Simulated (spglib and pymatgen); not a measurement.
Simulated powder pattern, Fe Kα, λ = 1.93735 Å (kinematic, ideal powder, no thermal factors, no anomalous dispersion; the 14 strongest lines at most, above 1 %, up to 2θ = 90°):

```json
[
 {"2θ (°)": "27.56", "I/Imax (%)": "18"},
 {"2θ (°)": "31.20", "I/Imax (%)": "27"},
 {"2θ (°)": "36.82", "I/Imax (%)": "45"},
 {"2θ (°)": "37.65", "I/Imax (%)": "100"},
 {"2θ (°)": "38.12", "I/Imax (%)": "9.2"},
 {"2θ (°)": "46.21", "I/Imax (%)": "35"},
 {"2θ (°)": "51.61", "I/Imax (%)": "19"},
 {"2θ (°)": "53.43", "I/Imax (%)": "17"},
 {"2θ (°)": "60.50", "I/Imax (%)": "37"},
 {"2θ (°)": "65.07", "I/Imax (%)": "19"},
 {"2θ (°)": "66.65", "I/Imax (%)": "18"},
 {"2θ (°)": "77.48", "I/Imax (%)": "13"},
 {"2θ (°)": "88.07", "I/Imax (%)": "11"},
 {"2θ (°)": "89.01", "I/Imax (%)": "18"}
]
```

Question: Pick the candidate that matches the pattern.
(A) PbSe, Cmcm (No. 63), a = 4.3098 Å, b = 12.2679 Å, c = 4.4505 Å, α = β = γ = 90.00°
(B) HgSe, F-43m (No. 216), a = b = c = 6.1927 Å, α = β = γ = 90.00°
(C) PbI2, P-3m1 (No. 164), a = b = 4.6127 Å, c = 7.2570 Å, α = β = 90.00°, γ = 120.00°
(D) PbSe, Fm-3m (No. 225), a = b = c = 6.1817 Å, α = β = γ = 90.00°

Answer: A, PbSe, Cmcm (No. 63), a = 4.3098 Å, b = 12.2679 Å, c = 4.4505 Å, α = β = γ = 90.00°

Other candidates: PbSe, DFT-relaxed, Materials Project mp-2201; HgSe, DFT-relaxed, Materials Project mp-820; PbI2, DFT-relaxed, Materials Project mp-22893.

Structure: Materials Project mp-1063670, relaxed with DFT. (spglib and pymatgen; tolerance 0.01 Å.)
